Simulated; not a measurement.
A plane-wave DFT run (scalar-relativistic PAW potentials unless the input names others): input and command.

```yaml
crystal:
  lattice:
    - [-3.1478872209, 3.1478872209, 2.7505723549]
    - [3.1478872209, -3.1478872209, 2.7505723549]
    - [3.1478872209, 3.1478872209, -2.7505723549]
  atoms:
    - { symbol: Li, position: [0.6733083998, 0.1733083998, 0.8466167996] }
    - { symbol: Li, position: [0.1733083998, 0.3266916002, 0.5] }
    - { symbol: Li, position: [0.3266916002, 0.8266916002, 0.1533832004] }
    - { symbol: Li, position: [0.8266916002, 0.6733083998, 0.5] }
    - { symbol: Au, position: [0.25, 0.25, 0.0] }
    - { symbol: Au, position: [0.75, 0.75, 0.0] }
basis:
  ecutwfc: 420
kpoints:
  mp_grid: { grid: [8, 8, 8] }
hamiltonian:
  xc: pbe
scf:
  occupations: { method: fixed }
  max_iter: 75
output:
  forces: true
  eigenvalues: true
  stress: true
```

```bash
dft run input.yaml --threads 2 --pin off --max-ram 5120MiB --backend cpu --events-out ev --progress --plain --runs-dir out
```

Abridged log:
```
Pseudopotentials: kind: paw
Pseudopotential: Li, paw, valence charge 3, recommended cutoff 420 eV (normal)
Pseudopotential: Au, paw, valence charge 19, recommended cutoff 420 eV (normal)
Functional definition: PBE
Crystal: 6 atoms, lattice volume = 109.024 Å³
Basis set: ecut = 420 eV, 2129 PW (Γ), exchange–correlation on 72×72×72 points (8 copies of the dense FFT grid, shifted against one another)
Bands: 31, of which v1, the nominal top of the filled ones, is band 25 counted from 1 (24 counted from 0)
Symmetry: 16 space group operations
Space group: I4/mcm (ITA 140), of the structure as read, at distance tolerance 4.8e-5 Å
k-points: 59 of 512
Initial density: superposition of atomic densities (neutral atoms: chi_scale 0, normalization atom), corrected by the library's trained network
Initial wavefunctions: pseudopotential atomic-orbital guess
Functional: x = pbe(κ = 0.804, μ = 0.21951497), c = pbe(β = 0.06672455)
SCF iter   1: F=—  HF=-27119.774709 eV  |F-HF|=—  |Δ(HF+E_count)|=         —  Δρ=2.32e-3  dr2=1.24e-2  ethr=1.77e-3  ⟨swp⟩=4.1  Hψ=5569  notcnv=0  defer=173
SCF iter   2: F=—  HF=-27119.773992 eV  |F-HF|=—  |Δ(HF+E_count)|=   7.17e-4  Δρ=1.41e-3  dr2=3.90e-3  ethr=2.48e-5  ⟨swp⟩=2.2  Hψ=2982  notcnv=0  defer=231
SCF iter   3: F=—  HF=-27119.773315 eV  |F-HF|=—  |Δ(HF+E_count)|=   6.77e-4  Δρ=5.25e-4  dr2=5.96e-4  ethr=7.81e-6  ⟨swp⟩=2.0  Hψ=2629  notcnv=0  defer=231
SCF iter   4: F=—  HF=-27119.773227 eV  |F-HF|=—  |Δ(HF+E_count)|=   8.74e-5  Δρ=1.32e-4  dr2=1.90e-5  ethr=1.19e-6  ⟨swp⟩=2.0  Hψ=2525  notcnv=0  defer=173
SCF iter   5: F=—  HF=-27119.773278 eV  |F-HF|=—  |Δ(HF+E_count)|=   5.11e-5  Δρ=2.93e-5  dr2=1.36e-6  ethr=3.79e-8  ⟨swp⟩=2.0  Hψ=2371  notcnv=0  defer=91
SCF iter   6: F=-27119.773279 eV  HF=-27119.773279 eV  |F-HF|=3.81e-8  |Δ(HF+E_count)|=   2.35e-7  Δρ=7.11e-6  dr2=9.59e-8  ethr=1.00e-12  ⟨swp⟩=5.7  Hψ=16073  notcnv=0
SCF 1 converged in 6 iterations: F = -27119.773279 eV  dr2 = 9.59e-8
SCF converged after 6 iterations
Free energy (F): -27119.773279 eV
Harris-Foulkes:  -27119.773279 eV  (|F-HF|=3.81e-8)
Internal energy: -27119.773279 eV  (E = F + TS)
E sigma→0 (E₀):  -27119.773279 eV
Fermi energy:    8.276154 eV
--- Forces (eV/Å), atoms counted from 1 ---
  atom   1  Li     0.04288350     0.04288350     0.00000000
  atom   2  Li    -0.04288350     0.04288350     0.00000000
  atom   3  Li    -0.04288350    -0.04288350     0.00000000
  atom   4  Li     0.04288350    -0.04288350     0.00000000
  atom   5  Au     0.00000000     0.00000000     0.00000000
  atom   6  Au     0.00000000     0.00000000     0.00000000
--- Stress (GPa, compression-positive) ---
        0.116467       0.000000       0.000000
        0.000000       0.116467       0.000000
        0.000000       0.000000       0.508352
  P = ⅓ Tr σ = 0.2471 GPa (2.471 kbar)
```

Problem. Find the fault.

Solution. The fault is fixed occupations on a metal: they fill the same number of bands at every k-point, while the true filling differs from point to point (scf.occupations: {"method": "gaussian", "width": 0.1} → {"method": "fixed"}, the first being the value of the sound run). Setting it back cures it. The log, from which this was withheld above, says: «WARN: a fill by count may have filled part of one level: at k-index 45 the highest filled band, 7.560523 eV, and the lowest empty band, 7.560523 eV, stand 0.000e0 eV apart, within the solve's uncertainty, 3.162e-4 eV. If they are one level, whatever splits it, however little, can move the result. A smearing (`scf.occupations.method` with a `width`) well over the split that the run's distortions make …» The run converged all the same, with an energy at zero smearing 54.72 meV/atom above the reference's, pressure 0.25 GPa, largest force 0.061 eV/Å, no gap on the mesh, so convergence alone doesn't show that an input is right. A reference run on usual settings, whose relaxation ended at this geometry, converged, and the end of its own relaxation has pressure 0.03 GPa, largest force 0.004 eV/Å, no gap on the mesh.

The run took 4.9 s on 2 threads of Arm Neoverse V2 (shared host), peak memory 0.44 GiB.